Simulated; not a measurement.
BeAlNO in space group P3m1 (No. 156; Al on 1b, Be on 1c, O on 1b, N on 1c), plane-wave PAW PBE. The conduction-band minimum lies at Γ, with 1 equivalent valley. Second derivatives d²E/dk² of the lowest band at one valley (eV·Å²), along Cartesian directions:

| direction | d²E/dk² |
|---|---|
| [100] | 19.74 |
| [010] | 19.74 |
| [001] | 16.67 |
| [110] | 19.74 |
| [101] | 18.21 |
| [011] | 18.21 |

**Question.** Find the principal effective masses, the density-of-states mass and the conductivity mass.

**Answer.** Off-diagonal terms follow from H_xy = H[110] − (H_xx + H_yy)/2, and m*/mₑ = 7.620 eV·Å² over each eigenvalue: 0.39, 0.39, 0.46. One valley's DOS mass (m₁m₂m₃)^(1/3) = 0.41, conductivity mass 3/(Σ 1/mᵢ) = 0.41 mₑ.

**Question.** What effective density of states Nc follows at 300 K for parabolic valleys?

**Answer.** Nc = 2.509e19 × 1 × (0.41)^(3/2) ≈ 6.6e18 cm⁻³.

The start of the workflow was typed in or built on a structure type; neither database checked (COD, Materials Project) lists it. Whether it is the stable phase at ambient conditions was not checked. Symmetry was held in the PBE relaxation; its stability against distortions is not shown here.

Potentials: the earlier of the program's two PAW sets.

Edges and masses are those of Kohn–Sham bands, whose gap is no quasiparticle gap.
